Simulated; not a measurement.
ZnSnN2 in space group R-3m (No. 166; Sn on 3a, Zn on 3b, N on 6c) under volume change, PBE+D3(BJ) (plane waves, PAW), shape and atoms relaxed at each volume.

```json
[
 {"V (Å³/atom)": "10.241", "E − E(relaxed) (meV/atom)": "59.7", "P (GPa)": "20.67", "gap on the k-mesh (eV)": "1.07"},
 {"V (Å³/atom)": "10.579", "E − E(relaxed) (meV/atom)": "24.9", "P (GPa)": "12.55", "gap on the k-mesh (eV)": "0.94"},
 {"V (Å³/atom)": "10.916", "E − E(relaxed) (meV/atom)": "5.9", "P (GPa)": "5.74", "gap on the k-mesh (eV)": "0.82"},
 {"V (Å³/atom)": "11.254", "E − E(relaxed) (meV/atom)": "0.0", "P (GPa)": "0.01", "gap on the k-mesh (eV)": "0.66"},
 {"V (Å³/atom)": "11.592", "E − E(relaxed) (meV/atom)": "5.2", "P (GPa)": "-4.81", "gap on the k-mesh (eV)": "0.44"},
 {"V (Å³/atom)": "11.929", "E − E(relaxed) (meV/atom)": "19.7", "P (GPa)": "-8.84", "gap on the k-mesh (eV)": "0.23"},
 {"V (Å³/atom)": "12.267", "E − E(relaxed) (meV/atom)": "42.0", "P (GPa)": "-12.21", "gap on the k-mesh (eV)": "0.03"}
]
```

Q: What does a third-order Birch–Murnaghan fit give for V₀, B₀ and B′?

A: V₀ = 11.25 Å³/atom, B₀ = 175 GPa, B′ = 4.8.

The cell is a constructed one: a structure type filled with these elements; neither database checked (COD, Materials Project) lists it. Whether it is the stable phase at ambient conditions was not checked. The cell was relaxed with PBE+D3(BJ) under the symmetry of its start; whether a distortion lowers the energy is not shown. Spin–orbit coupling is left out wherever it is not named.

Potentials: the earlier of the program's two PAW sets.
